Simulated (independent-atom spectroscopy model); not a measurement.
**Angle-resolved photoemission from 2.1 nm W on InP**

Calculated: angle-resolved photoelectron peak ratio of a uniform film on a substrate, with effective attenuation lengths from TPP-2M inelastic mean free paths (nominal band gaps) corrected for elastic scattering by the single-scattering albedo, Dirac-Hartree-Slater cross sections, magic-angle geometry in the dipole approximation. Angles are from the surface normal. Film W (17.98 g/cm³) on InP (4.81 g/cm³), photon energy 9251.7 eV, peaks W 3p3/2 (film) and In 2p3/2 (substrate).

Attenuation lengths: 5.96 nm for the film peak in the film, 4.81 nm for the substrate peak in the film and 8.48 nm in the substrate.

The ratio is R = R∞·[1 − exp(−d/(L_f cos θ))]/exp(−d/(L_s cos θ)), with L_f and L_s the first two lengths and R∞ = 1.665 the ratio of the bulk signals, which holds the third.

```
emission angle (°)  film/substrate ratio
                 0                 0.765
                10                 0.780
                20                 0.828
                30                 0.921
                40                  1.09
                45                  1.21
                50                  1.39
                55                  1.64
```
